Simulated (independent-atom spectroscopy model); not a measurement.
## X-ray reflectivity of MgO / Pd / InSb / Si

Calculated: specular X-ray reflectivity by Parratt recursion with Névot-Croce roughness and Henke factors; no beam divergence or background; θ is the grazing angle of incidence, not 2θ. Photon energy 10000 eV; layers from the top.

```csv
layer,density (g/cm³),thickness (nm),roughness of its top (nm)
MgO,3.25,5.01,0.73
Pd,10.26,7.43,0.54
InSb,5.31,2.54,0.84
Si,2.33,substrate,0.64
```

(θ (°), log₁₀ R): (0.100, -0.01), (0.150, -0.01), (0.200, -0.03), (0.250, -0.06), (0.300, -0.16), (0.350, -0.42), (0.400, -0.89), (0.450, -1.44), (0.500, -1.99), (0.550, -2.64), (0.600, -2.72), (0.650, -2.49), (0.700, -2.46), (0.750, -2.57), (0.800, -2.73), (0.850, -2.95), (0.900, -3.24), (0.950, -3.66), (1.000, -4.28), (1.050, -5.03), (1.100, -4.92), (1.150, -4.47), (1.200, -4.18), (1.250, -4.04), (1.300, -4.07), (1.350, -4.26), (1.400, -4.61), (1.450, -5.01), (1.500, -5.05), (1.550, -4.94), (1.600, -4.96), (1.650, -5.11), (1.700, -5.36), (1.750, -5.69), (1.800, -6.01), (1.850, -6.14), (1.900, -6.07), (1.950, -6.01), (2.000, -6.04), (2.050, -6.17), (2.100, -6.36), (2.150, -6.56), (2.200, -6.67), (2.250, -6.74), (2.300, -6.83), (2.350, -6.98), (2.400, -7.18), (2.450, -7.42), (2.500, -7.62), (2.550, -7.71), (2.600, -7.75), (2.650, -7.80), (2.700, -7.91), (2.750, -8.08), (2.800, -8.28), (2.850, -8.47), (2.900, -8.62), (2.950, -8.72), (3.000, -8.82), (3.050, -8.96)

The reflectivity stays below one half from 0.35° on. Away from its ends the grid shows 4 minima deeper than 0.02 in log₁₀ R, and log₁₀ R is -9.0 at 3.05°.
